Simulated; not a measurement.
LiF in space group P6_3/mmc (No. 194; Li on 2d, F on 2c) at seven volumes, the unnamed program at the r²SCAN level (PAW), shape and atoms relaxed at each. One row is withheld.

| V (Å³/atom) | P (GPa) | gap on the k-mesh (eV) |
|---|---|---|
| 8.473 | 7.30 | 9.08 |
| 8.753 | 4.47 | 8.89 |
| 9.032 | 2.06 | 8.71 |
| 9.311 | 0.00 | 8.54 |
| 9.591 | -1.77 | 8.38 |
| 9.870 | ? | ? |
| 10.149 | -4.56 | 8.09 |

Question: Fit the shown pressures and predict the withheld one.

Answer: P = (3/2)B₀(x^(7/2) − x^(5/2))[1 + (3/4)(B′ − 4)(x − 1)] with x = (V₀/V)^(2/3). Least squares on the six rows gives V₀ = 9.311 Å³/atom, B₀ = 63.4 GPa, B′ = 4.21. At V = 9.870, x = 0.9619 and P = -3.27 GPa. The run itself gave -3.27 GPa.

Question: Do the same for the gap.

Answer: A parabola in y = ln(V/V₀) gives E_g = 8.54 + (-5.5)y + (3)y² eV; at y = 0.0583 that is 8.23 eV. The run gave 8.23 eV.

The start of the workflow was typed in or built on a structure type; neither database checked (COD, Materials Project) lists it. It is not the phase usual at ambient conditions (space group No. 225). Symmetry was held in the r²SCAN relaxation; its stability against distortions is not shown here.

Potentials: the earlier of the program's two PAW sets. The files were generated under PBE; for other functionals the program regenerates the frozen cores, and for LDA and PBEsol the local potential too.
